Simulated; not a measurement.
InSe:
Space group P6₃/mmc (No. 194); a = 4.027 Å, b = 4.027 Å, c = 17.059 Å, α = 90.00°, β = 90.00°, γ = 120.00°

```
atom  site  symmetry       x       y       z
----  ----  --------  ------  ------  ------
In      4f       3m.  0.3333  0.6667  0.1682
Se      4f       3m.  0.6667  0.3333  0.0943
```

Relaxed at zero pressure with the unnamed program at the r²SCAN+D4 level (PAW).

Question: The volume is raised by 9 % and shape and atoms relax at that volume. What pressure results, and how do the axes share the change?

Answer: -1.0 GPa; a 0.8 %, b 0.8 %, c 7.2 %; the energy rises by 11 meV/atom.

Question: The gap sampled on the k-mesh is 0.89 eV before. And after?

Answer: 1.15 eV.

Question: Give the new structure.

Answer: 
Space group P6₃/mmc (No. 194); a = b = 4.061 Å, c = 18.284 Å, α = β = 90.00°, γ = 120.00°

```
atom  site  symmetry       x       y       z
----  ----  --------  ------  ------  ------
In      4f       3m.  0.3333  0.6667  0.1732
Se      4f       3m.  0.6667  0.3333  0.1046
```

The phase is kept; no other phase was compared at this pressure.

Space group P6_3/mmc. The cell was relaxed with r²SCAN+D4 under the symmetry of its start. Spin–orbit coupling is left out wherever it is not named.

Potentials: the later of the program's two PAW sets.
